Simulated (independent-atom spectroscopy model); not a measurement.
Simulated ion backscattering from a thin film (Rutherford cross sections with L'Ecuyer screening, mean atomic weights, no energy loss or resonances); ideal resolution, and atoms about as light as the ion give no peak. Conditions: 2 MeV ⁴He ions, scattering angle 170°.

Task: Which composition gives this spectrum?

| energy (keV) | relative intensity |
| --- | --- |
| 1131 | 10.9 |
| 1525 | 27.0 |
| 1814 | 100.0 |

In this model the signal per atom, relative to the largest, is 0.0438 for the peak at 1131, 0.180 for the peak at 1525, 1.00 for the peak at 1814.

A. Dy₂Si₅Ni₃
B. DySiNi₄
C. DySiNi
D. DySi₂Ni₂

Result: A. Assignments: 1131 Si, 1525 Ni, 1814 Dy. Intensity over signal per atom gives Si 10.9/0.0438 ≈ 250, Ni 27.0/0.180 ≈ 150, Dy 100.0/1.00 ≈ 100, in the ratio 5 : 3 : 2.
